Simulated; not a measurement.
The relaxed structure here is a generated cell of SiNi: the first start was made by placing the elements on the sites of a structure type, and the end was not matched to a known phase here, so it may be hypothetical. Known forms of SiNi include space group No. 62.

A relaxed structure of SiNi. Space group P6/mmm (No. 191). Calculation: PBEsol (plane waves to 420 eV, PAW, scalar-relativistic).

```xyz
12
Lattice="4.8076 0.0000 0.0000 -2.4038 4.1635 0.0000 0.0000 0.0000 7.4637" Properties=species:S:1:pos:R:3 pbc="T T T"
Ni     2.4038     0.0000     5.6078
Ni     2.4038     0.0000     1.8559
Ni     1.2019     2.0817     5.6078
Ni     1.2019     2.0817     1.8559
Ni    -1.2019     2.0817     5.6078
Ni    -1.2019     2.0817     1.8559
Si     0.0000     0.0000     6.2308
Si     0.0000     0.0000     1.2330
Si     0.0000     2.7756     0.0000
Si     0.0000     2.7756     3.7319
Si     2.4038     1.3878     0.0000
Si     2.4038     1.3878     3.7319
```

* **Volume per atom**: 12.45 Å³
* **Density**: 5.79 g/cm³
* **Band gap**: no gap (metallic)
* **Density of states at the Fermi level**: about 0.38 states/eV/atom (0.05 eV Fermi–Dirac broadening, 11×11×7 k-mesh)
* **Shortest distances**: Ni–Si 2.32 Å; Ni–Ni 2.40 Å; Si–Si 2.47 Å
* **k-mesh**: 11×11×7

Band energies at high-symmetry points (eV from the Fermi level; labels of this space group; no spin-orbit coupling), from −5 eV up to 3.8 eV:

| point | energies |
|---|---|
| Γ | -3.99 -3.99 -3.63 -3.63 -3.45 -3.45 -3.34 -2.96 -2.96 -2.90 -2.90 -2.82 -2.78 -2.76 -2.37 -2.37 -1.78 -1.78 -1.75 -1.75 -1.69 -1.63 -1.63 -1.63 -1.59 -1.59 -1.11 -1.11 -0.46 -0.46 0.76 0.76 0.89 1.23 1.59 2.42 2.42 |
| M | -4.74 -4.54 -4.29 -4.23 -4.21 -4.01 -3.92 -3.69 -3.29 -3.18 -3.14 -3.11 -3.06 -2.86 -2.79 -2.78 -2.71 -2.60 -2.48 -2.41 -2.36 -2.21 -1.98 -1.75 -1.68 -1.59 -1.57 -1.53 -1.03 -0.96 -0.17 0.29 0.65 1.40 1.99 2.70 2.96 3.04 3.11 3.53 |
| K | -4.49 -4.49 -4.48 -4.48 -4.47 -3.88 -3.88 -3.80 -3.80 -3.48 -3.48 -3.43 -3.33 -3.09 -2.80 -2.80 -2.39 -2.33 -2.33 -2.31 -2.31 -2.30 -2.10 -2.07 -2.07 -1.92 -1.92 -1.80 -1.42 -1.17 -0.71 0.60 0.60 0.86 1.25 1.25 3.21 3.21 3.24 3.24 3.56 3.62 3.62 |
| A | -4.70 -4.70 -4.07 -3.89 -3.66 -3.66 -3.58 -3.58 -3.55 -3.55 -3.33 -3.28 -2.48 -2.16 -2.16 -2.12 -2.12 -1.68 -1.68 -1.67 -1.67 -1.67 -1.66 -1.62 -1.62 -1.60 -1.60 -0.46 -0.46 -0.37 -0.37 -0.21 -0.21 1.41 2.14 3.05 3.06 |
| L | -4.99 -4.94 -4.36 -4.25 -4.19 -4.02 -3.65 -3.58 -3.57 -3.25 -3.09 -3.08 -3.07 -3.05 -3.05 -2.82 -2.62 -2.59 -2.54 -2.50 -2.01 -1.72 -1.71 -1.68 -1.58 -1.57 -1.49 -1.47 -1.11 -0.70 -0.50 -0.25 0.35 1.01 1.71 2.14 2.53 2.95 3.41 |
| H | -4.45 -4.40 -4.40 -3.85 -3.85 -3.63 -3.63 -3.61 -3.61 -3.40 -3.37 -3.28 -3.07 -2.58 -2.58 -2.56 -2.56 -2.21 -2.19 -2.18 -2.18 -2.14 -2.14 -1.73 -1.21 -1.07 -1.07 -0.91 -0.91 -0.90 -0.32 -0.04 0.91 0.91 1.87 1.87 3.37 |

No spin polarisation in the result. A magnetic state may lie lower.

The run could not lose the symmetry of its start, so the end can be a saddle point.

It was reached from a disturbed copy of a P6/mmm (No. 191) cell (AFLOW prototype AB_hP6_191_f_ad (B35, as in CoSn)), against which it lies -0.08 eV/atom.
